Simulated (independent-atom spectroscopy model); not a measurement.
Calculated for a thin film: kinematic factor at the mean atomic weight, Rutherford cross section in the laboratory frame with L'Ecuyer screening, area = atoms × cross section. Energy loss, isotope splitting and nuclear resonances are left out, resolution is ideal, and atoms about as light as the ion give no peak. Conditions: 2 MeV ⁷Li ions, scattering angle 170°.

Question: Every element of the compound shows at least one peak. Which elements are present, and in what ratio?

```tsv
energy (keV)	relative intensity
1211	10.4
1244	11.3
1473	100.0
```

In this model the signal per atom, relative to the largest, is 0.416 for the peak at 1211, 0.450 for the peak at 1244, 1.00 for the peak at 1473.

Answer: Zr₄FeCo. Assignments: 1211 Fe, 1244 Co, 1473 Zr. Intensity over signal per atom gives Fe 10.4/0.416 ≈ 25, Co 11.3/0.450 ≈ 25, Zr 100.0/1.00 ≈ 100, in the ratio 1 : 1 : 4.
